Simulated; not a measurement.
CdTe (zinc blende, F-43m) under volume change, plane-wave PAW r²SCAN, scaled uniformly.

```
V (Å³/atom)  E − E(relaxed) (meV/atom)  P (GPa)  gap on the k-mesh (eV)
-----------  -------------------------  -------  ----------------------
32.092                            42.9     4.73                    1.47
33.150                            17.9     2.88                    1.36
34.208                               ?        ?                       ?
35.266                             0.0     0.00                    1.16
36.324                             3.8    -1.11                    1.06
37.382                               ?        ?                       ?
38.440                            30.5    -2.84                    0.89
```

Task: Complete the blanks.

Result: 
- 34.208, E − E(relaxed) (meV/atom): 4.2
- 34.208, P (GPa): 1.32
- 34.208, gap on the k-mesh (eV): 1.26
- 37.382, E − E(relaxed) (meV/atom): 14.3
- 37.382, P (GPa): -2.05
- 37.382, gap on the k-mesh (eV): 0.97

Task: What does a third-order Birch–Murnaghan fit give for V₀, B₀ and B′?

Result: V₀ = 35.27 Å³/atom, B₀ = 40.3 GPa, B′ = 4.6.

Task: How does the gap respond to pressure near equilibrium?

Result: dE_g/d ln V ≈ -3.2 eV, so dE_g/dP = −(dE_g/d ln V)/B₀ ≈ 80 meV/GPa (for the gap sampled on this mesh).

The r²SCAN relaxation kept the symmetry of its start; of distortions, only those at the zone centre were tested. Scalar-relativistic: spin–orbit coupling is off unless named, which matters more the heavier the elements.

Potentials: the earlier of the program's two PAW sets. The files were generated under PBE; for other functionals the program regenerates the frozen cores, and for LDA and PBEsol the local potential too.
